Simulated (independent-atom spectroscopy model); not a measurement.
## La₃AlFeS₇: electron backscattering and penetration

Material: La₃AlFeS₇, density 4.429 g/cm³ (from a DFT-relaxed cell). Monte Carlo simulation with 6000 electron tracks, free-atom Dirac elastic cross sections and the Joy-Luo stopping power; no straggling, secondaries or channelling.

Beam tilt 0° from the normal.

```
beam (keV)  backscatter coefficient  mean exit energy / beam energy  depth holding 99 % of tracks (nm)  median deposition depth (nm)  radius holding 90 % of exits (nm)
         5                     0.32                            0.70                                230                            72                                120
        20                     0.34                            0.71                               2100                           640                               1200
        25                     0.35                            0.71                               2900                           930                               1600
```

Run: 2.2 s of CPU time on 1 thread of Intel(R) Xeon(R) Processor @ 2.60GHz (shared host), peak memory 0.87 GiB.
